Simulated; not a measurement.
Bi2TeSe2:
```xyz
5
Lattice="2.0978 1.2112 9.4672 -2.0978 1.2112 9.4672 0.0000 -2.4224 9.4672" Properties=species:S:1:pos:R:3 pbc="T T T"
Bi     0.0000     0.0000    11.5513
Bi     0.0000     0.0000    16.8505
Te     0.0000     0.0000     0.0000
Se     0.0000     0.0000    22.5289
Se     0.0000     0.0000     5.8728
```

Relaxed with LDA. Special points in fractions of this cell's reciprocal vectors: Γ (0.000, 0.000, 0.000); T (0.500, 0.500, 0.500); H2 (0.822, 0.178, 0.500); H0 (0.500, -0.178, 0.178); L (0.500, 0.000, 0.000); S0 (0.339, -0.339, 0.000); S2 (0.661, 0.000, 0.339); F (0.500, 0.000, 0.500).

Question: List the band energies nearest the valence-band maximum at these points for plane-wave PAW LDA.

Answer: In eV from the valence-band maximum; about four levels below and three above (degenerate sets whole), none deeper than 8.9 eV; points with the same levels are listed once.

```csv
k,below,above
Γ,-1.87 -1.87 -0.76 -0.76 0.00,0.41 1.02 1.02
T,-1.79 -1.79 -0.91 -0.91 -0.33,0.79 1.52 1.52
H2,-2.66 -1.92 -0.97 -0.64,1.53 1.78 2.67
L,-3.21 -2.38 -0.94 -0.41,0.66 1.51 2.92
S0,-3.13 -1.60 -1.33 -0.56,1.45 2.20 2.38
F,-2.03 -1.82 -1.49 -0.88,1.22 1.64 2.44
```

Space group R-3m. The workflow started from a Materials Project entry (that database holds measured and hypothetical structures alike); the Crystallography Open Database files this formula in space group No. 166, but the cells were not matched. Whether it is the stable phase at ambient conditions was not checked. The cell was relaxed with LDA under the symmetry of its start; its stability against distortions is not shown here. A crystal of weakly bound layers computed without a dispersion correction: the cell and the soft elastic constants depend strongly on that. Spin–orbit coupling is left out wherever it is not named.

Potentials: the later of the program's two PAW sets.
